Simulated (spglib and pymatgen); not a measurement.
The cell below is in an arbitrary setting: basis, origin, orientation and order of atoms are not standard.

```xyz
9
Lattice="0.0000 0.0000 21.8016 -2.1316 3.6920 21.8016 -2.1316 -3.6920 -21.8016" Properties=species:S:1:pos:R:3 pbc="T T T"
Ge    -3.8023    -0.4278     4.8561
Ge    -1.6708     0.8029    19.4294
Ge    -1.6708    -1.6584    -9.7165
I     -1.6708     0.8029    13.8272
I     -1.6708     0.8029    24.9173
I     -3.8023    -0.4278    10.3405
I     -1.6708    -1.6584    -4.1144
I     -3.8023    -0.4278    -0.6283
I     -1.6708    -1.6584     6.5972
```

Task: What is the symmetry of this crystal? Give space group, standard cell and sites.

Result: Trigonal, point group -3m, Pearson symbol hP9; the primitive cell holds 9 atoms. Sites, in one of the equivalent choices of origin:

Space group P-3m1 (No. 164); a = b = 4.2631 Å, c = 21.8016 Å, α = β = 90.00°, γ = 120.00°

```tsv
atom	site	symmetry	x	y	z
Ge	1a	-3m.	0.0000	0.0000	0.0000
Ge	2d	3m.	0.3333	0.6667	0.3316
I	2c	3m.	0.0000	0.0000	0.2516
I	2d	3m.	0.3333	0.6667	0.0798
I	2d	3m.	0.6667	0.3333	0.4115
```

Structure: Materials Project mp-27922, relaxed with DFT. Analysis: spglib and pymatgen, 0.01 Å.
